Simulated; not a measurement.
Input:

NbP:
```
CELL_PARAMETERS angstrom
     -1.66022     1.66022     5.64421
      1.66022    -1.66022     5.64421
      1.66022     1.66022    -5.64421
ATOMIC_POSITIONS crystal
  Nb 0.00019 0.00019 0.00000
  Nb 0.75019 0.25019 0.50000
  P  0.58244 0.58244 0.00000
  P  0.33244 0.83244 0.50000
```

This is the PBEsol-relaxed structure.

Question: All from DFT-PBEsol with PAW potentials, unless another level is named. Give the electronic character.

Answer: no gap, with almost no states at the Fermi level (zero-gap or semimetallic).

Question: Next, the formation energy from the elements (no fitted shifts)?

Answer: -1.11 eV/atom.

Question: Give the gap with spin–orbit coupling.

Answer: none (metallic).

Space group I4_1md. The cell was relaxed with PBEsol under the symmetry of its start; of distortions, only those at the zone centre were tested. The run is not spin-polarised. A small band overlap can be real or an error of a semilocal functional. The references are the lowest solids computed at this level, not always the standard phases. Scalar-relativistic: spin–orbit coupling is off unless named, which matters more the heavier the elements.

Potentials: the earlier of the program's two PAW sets. The files were generated under PBE; for other functionals the program regenerates the frozen cores, and for LDA and PBEsol the local potential too.
